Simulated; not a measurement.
**17O NMR of the central transition in Si₂SO₃**

Cell: a Materials Project structure (computed, not necessarily an observed phase), relaxed with PBE at fixed cell and then changed (all 6 O of one site replaced by S, ions relaxed).

```cif
data_Si2SO3
_symmetry_space_group_name_H-M 'R-3m:H'
_symmetry_Int_Tables_number 166
_cell_length_a 13.5970
_cell_length_b 13.5970
_cell_length_c 14.8360
_cell_angle_alpha 90.000
_cell_angle_beta 90.000
_cell_angle_gamma 120.000
loop_
_atom_site_label
_atom_site_type_symbol
_atom_site_symmetry_multiplicity
_atom_site_Wyckoff_symbol
_atom_site_fract_x
_atom_site_fract_y
_atom_site_fract_z
Si Si 36 i 0.9015 0.5808 0.4356
O13 O 18 f 0.9453 0.6119 0.3333
S S 18 h 0.8427 0.9214 0.8528
O25 O 18 h 0.8082 0.1918 0.4538
O31 O 18 g 0.0000 0.3328 0.5000
```

One atom of each set is listed; the run and its k-mesh use a cell of 36 atoms with edges of 9.28, 9.28, 9.28 Å.

All values are calculated (DFT, PBE, plane waves and PAW, scalar-relativistic, 420 eV cutoff, Γ-centred 3×3×3 k-points, Fermi–Dirac smearing 0.02 eV), not measured.

17O has I = 5/2 and Q = -25.58 mb (Pyykkö 2018); at 18.8 T its Larmor frequency is ν₀ = 108.6 MHz. Only the quadrupole interaction is simulated: positions count from each site's isotropic chemical shift, and J coupling is left out, as are shift anisotropy and dipolar coupling, which fast spinning averages.

**Question.** Give C_Q, η, the quadrupolar product P_Q = |C_Q|(1 + η²/3)^½, the second-order isotropic shift and the breadth of the pattern (fast magic-angle spinning) for each O site.

**Answer.** 

```
site                 first shell  C_Q (MHz)     η  P_Q (MHz)  δ_QIS (ppm)  breadth (kHz)
 O13  2 Si at 1.61 Å, angle 143°      -5.06  0.31       5.14        -13.5           3.36
 O25  2 Si at 1.59 Å, angle 144°      -4.49  0.32       4.57        -10.6           2.65
 O31  2 Si at 1.59 Å, angle 143°      -4.65  0.46       4.81        -11.8           2.97
```

δ_QIS = −(ν_Q²/30ν₀²)[I(I+1) − 3/4](1 + η²/3) × 10⁶ ppm with ν_Q = 3|C_Q|/[2I(2I−1)]; it falls as 1/B₀² in ppm, and the breadth as 1/B₀ in kHz.

At O13, O25 and O31 V_zz runs parallel to the line that joins its two neighbours (within 8°) in each case.

The substituted crystal keeps its parent's cell, where the PBE pressure is 8 GPa, so with PBE the cell would grow if it were relaxed.

Time and hardware: the run behind this (36 atoms in its input) took 1.9 min on 4 threads of Arm Neoverse V2. Command: `dft run input.yaml --threads 4 --pin off --max-ram 8192MiB --backend cpu --events-out ev --progress --plain --runs-dir out`. The host was shared with other jobs. The program was a development build.
